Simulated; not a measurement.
GaSb:
```yaml
crystal:
  lattice:
    - [4.34510, 0.00000, 0.00000]
    - [-2.17255, 3.76297, 0.00000]
    - [0.00000, 0.00000, 9.41361]
  atoms:
    - { symbol: Ga, position: [0.00000, 0.49965, 0.66667] }
    - { symbol: Ga, position: [0.50035, 0.50035, 0.00000] }
    - { symbol: Ga, position: [0.49965, 0.00000, 0.33333] }
    - { symbol: Sb, position: [0.00000, 0.49976, 0.16667] }
    - { symbol: Sb, position: [0.50024, 0.50024, 0.50000] }
    - { symbol: Sb, position: [0.49976, 0.00000, 0.83333] }
```

Relaxed with PBEsol. Special points in fractions of this cell's reciprocal vectors: Γ (0.000, 0.000, 0.000); M (0.500, 0.000, 0.000); K (0.333, 0.333, 0.000); A (0.000, 0.000, 0.500); L (0.500, 0.000, 0.500); H (0.333, 0.333, 0.500).

Task: List the band energies nearest the Fermi level at these points for PBEsol (plane waves, PAW).

Result: In eV from the Fermi level; about four levels below and three above (degenerate sets whole), none deeper than 8.9 eV; points with the same levels are listed once.

```json
[
 {"k": "Γ", "below": "-0.68 -0.56 -0.56 -0.30", "above": "0.42 1.23 1.23"},
 {"k": "M", "below": "-2.43 -1.72 -1.49 -1.46", "above": "0.04 0.51 1.13"},
 {"k": "K", "below": "-2.00 -1.48 -1.48 -0.38", "above": "1.92 1.92 4.32 4.32"},
 {"k": "A", "below": "-0.51 -0.45 -0.45 -0.12", "above": "1.36 1.36 1.36"},
 {"k": "L", "below": "-2.39 -2.24 -1.89 -1.67", "above": "1.17 1.23 2.33"},
 {"k": "H", "below": "-3.57 -3.57 -1.88 -1.30", "above": "2.11 2.11 2.24"}
]
```

Space group P6_422. The start of the workflow was typed in or built on a structure type; neither database checked (COD, Materials Project) lists it. It is not the phase usual at ambient conditions (space group No. 216). Symmetry was held in the PBEsol relaxation; its stability against distortions is not shown here. A small band overlap can be real or an error of a semilocal functional. Point labels and valley counts follow the cell and symmetry of the run, lower than the named group. Spin–orbit coupling is left out wherever it is not named.

Potentials: the earlier of the program's two PAW sets. The files were generated under PBE; for other functionals the program regenerates the frozen cores, and for LDA and PBEsol the local potential too.
